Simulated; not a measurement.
Putting H into YHg

Method: DFT PBE, scalar-relativistic, plane waves, PAW.

Plane waves to 420 eV, a k mesh through Γ of 10×10×10 on the computed 2-atom cell and Gaussian smearing (0.10 eV); no spin polarisation for the host; each changed cell takes a mesh and smearing chosen by its own gap and starts from the host's moments or customary ones, or runs without spin. Cells and atoms are relaxed to the nearest stationary point that keeps the symmetry of their start (forces under 0.02 to 0.04 eV/Å, stress under 0.1 to 0.2 GPa); energies are at zero smearing, without zero-point or thermal terms.

Relaxed host (gap on the mesh 0 eV):

```yaml
crystal:
  lattice:
    - [3.72835, 0.00000, 0.00000]
    - [0.00000, 3.72835, 0.00000]
    - [0.00000, 0.00000, 3.72835]
  atoms:
    - { symbol: Y, position: [0.50000, 0.50000, 0.50000] }
    - { symbol: Hg, position: [0.00000, 0.00000, 0.00000] }
```

Cases: (1) 3 H in a 1×1×1 repeat of the cell, at (0.000 0.000 0.500), (0.500 0.000 0.000), (0.000 0.500 0.000) in fractions of that repeat, 1.86 Å from the nearest atom of the relaxed host; (2) 1 H in a 2×2×1 repeat of the cell, at (0.500 0.500 0.500) in fractions of that repeat, 1.86 Å from the nearest atom of the relaxed host.

The table gives the energy per H taken from half an H2 molecule (negative: uptake is favourable), the swelling and the final surroundings.

| case | formula | energy per H (eV) | ΔV (%) | principal strains (%) | nearest host atoms of the first H | gap (eV) |
| --- | --- | --- | --- | --- | --- | --- |
| 1 | YHgH3 | 0.80 | +20.0 | +6.3 +6.3 +6.3 | 2 (Hg) from 1.98 Å | 0 |
| 2 | Y4Hg4H | 0.48 | +0.9 | +5.9 -2.4 -2.4 | 2 (Hg) from 1.97 Å | 0 |

Each ion keeps what symmetry its start has, so a lower place off a symmetric site can be missed, above all for H.

Relaxed structure of case 2, the lowest per ion:

```cif
data_structure
_symmetry_space_group_name_H-M 'P4/mmm'
_symmetry_Int_Tables_number 123
_cell_length_a 7.2791
_cell_length_b 7.2791
_cell_length_c 3.9478
_cell_angle_alpha 90.000
_cell_angle_beta 90.000
_cell_angle_gamma 90.000
_cell_volume 209.17
loop_
_atom_site_label
_atom_site_type_symbol
_atom_site_symmetry_multiplicity
_atom_site_Wyckoff_symbol
_atom_site_fract_x
_atom_site_fract_y
_atom_site_fract_z
_atom_site_occupancy
Y1 Y 4 k 0.24857 0.24857 0.50000 1
Hg1 Hg 2 f 0.00000 0.50000 0.00000 1
Hg2 Hg 1 a 0.00000 0.00000 0.00000 1
Hg3 Hg 1 c 0.50000 0.50000 0.00000 1
H1 H 1 d 0.50000 0.50000 0.50000 1
```

Spin-orbit coupling is left out.

Cost: 3 runs of about 3.7 core-minutes in all, on Arm Neoverse V1 (shared hosts).